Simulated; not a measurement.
Relaxed-ion elastic tensor of ZrSiO4 in space group I4_1/amd (No. 141; Zr on 4a, Si on 4b, O on 16h) in GPa (Voigt order), the unnamed program at the PBEsol level (PAW); density 4.65 g/cm³, 10.90 Å³ per atom.

|  | 1 | 2 | 3 | 4 | 5 | 6 |
|---|---|---|---|---|---|---|
| 1 | 404 | 67.4 | 150 | 0.0 | 0.0 | 0.0 |
| 2 | 67.4 | 404 | 150 | 0.0 | 0.0 | 0.0 |
| 3 | 150 | 150 | 467 | 0.0 | 0.0 | 0.0 |
| 4 | 0.0 | 0.0 | 0.0 | 104 | 0.0 | 0.0 |
| 5 | 0.0 | 0.0 | 0.0 | 0.0 | 104 | 0.0 |
| 6 | 0.0 | 0.0 | 0.0 | 0.0 | 0.0 | 46.3 |

### Question
Is the crystal mechanically stable?

### Answer
Yes: the smallest eigenvalue of C is 46.3 GPa.

### Question
Work out the Voigt, Reuss and Hill averages.

### Answer
K_V = 223, K_R = 217, K_H = 220; G_V = 111, G_R = 91.8, G_H = 102 GPa.

### Question
Give Young's modulus, Poisson's ratio, Pugh's ratio and the universal anisotropy index.

### Answer
E = 9KG/(3K + G) = 264 GPa; ν = 0.30; K/G = 2.17 (ductile by the Pugh limit of 1.75); A_U = 5G_V/G_R + K_V/K_R − 6 = 1.09.

### Question
Estimate the sound speeds and the Debye temperature.

### Answer
v_l = √((K + 4G/3)/ρ) = 8740 m/s, v_t = √(G/ρ) = 4670 m/s, mean 5220 m/s; Θ = (h/k)(3n/4πV)^(1/3) v_m = 701 K.

### Question
Solve the Christoffel equation for the three sound speeds along x, y, z.

### Answer
Eigenvalues of C_ijkl n_j n_l equal ρv². In km/s, slowest first: x 3.15, 4.73, 9.32; y 3.15, 4.73, 9.32; z 4.73, 4.73, 10.01.

### Question
How much does each axis shrink under pressure?

### Answer
Linear compressibilities β_i = Σ_j S_ij (j = 1 to 3): x 1.8, y 1.8, z 0.98 per TPa.

Symmetry was held in the PBEsol relaxation. The run is not spin-polarised.

Potentials: the later of the program's two PAW sets.
